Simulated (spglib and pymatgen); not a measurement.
An unreduced description of a crystal follows.

```yaml
crystal:
  lattice:
    - [-1.76936, 6.41411, -3.47429]
    - [-1.93968, -7.12469, 1.34854]
    - [-1.83352, 7.23684, 0.78009]
  atoms:
    - { symbol: Eu, position: [0.60973, 0.71304, 0.42427] }
    - { symbol: Eu, position: [0.10973, 0.21304, 0.92427] }
    - { symbol: Se, position: [0.85973, 0.46304, 0.67427] }
    - { symbol: Se, position: [0.35973, 0.96304, 0.17427] }
```

Find the space group, the conventional cell and the occupied Wyckoff positions.

Cubic, point group m-3m, Pearson symbol cF8, rock salt structure; the primitive cell holds 2 atoms. Sites, in one of the equivalent choices of origin:

Space group Fm-3m (No. 225); a = b = c = 6.129 Å, α = β = γ = 90.00°

```
atom  site  symmetry       x       y       z
----  ----  --------  ------  ------  ------
Eu      4a      m-3m  0.0000  0.0000  0.0000
Se      4b      m-3m  0.5000  0.5000  0.5000
```

Structure: Materials Project mp-21009, relaxed with DFT. Analysis: spglib and pymatgen, 0.01 Å.
